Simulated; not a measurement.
A: CuAu (CuAu type, space group P4/mmm), a = b = 2.8606 Å, c = 3.5518 Å, α = β = γ = 90.00°
B: Ti$_{3}$Al (D019 type, space group P6_3/mmc), a = b = 5.7471 Å, c = 4.6315 Å, α = β = 90.00°, γ = 120.00°
C: hypothetical PbS (space group P6_3/mmc), a = 5.001 Å, b = 5.001 Å, c = 5.982 Å, α = 90.00°, β = 90.00°, γ = 120.00°
D: ZrB2 (AlB2 type, space group P6/mmm), a = 3.1677 Å, b = 3.1677 Å, c = 3.5503 Å, α = 90.00°, β = 90.00°, γ = 120.00°

Scan: energy against volume (even scaling of the relaxed cell, symmetry kept). All come from one method, each on a k mesh of its own. All were relaxed with their symmetry unable to fall. CuAu is run without spin polarisation. PbS was placed on the wurtzite prototype; in this space group it isn't among the measured cells at hand, so it is a hypothetical phase, unless it forms under other conditions; the measured ambient cells at hand have space group No. 225. Spin-orbit coupling is left out. The relaxation of PbS began in P6_3mc and ended in this group. Ti3Al is run without spin polarisation. ZrB2 is run without spin polarisation.

**Question.** Order them by bulk modulus at fixed cell shape (fitted) (highest first) at the level r2SCAN (plane waves to 500 eV, PAW, scalar-relativistic).

**Answer.** D (243 GPa), A (158 GPa), B (121 GPa), C (44.7 GPa)

(A scan under strain: stresses follow from slopes of the energy per volume, elastic moduli from its curvatures.)
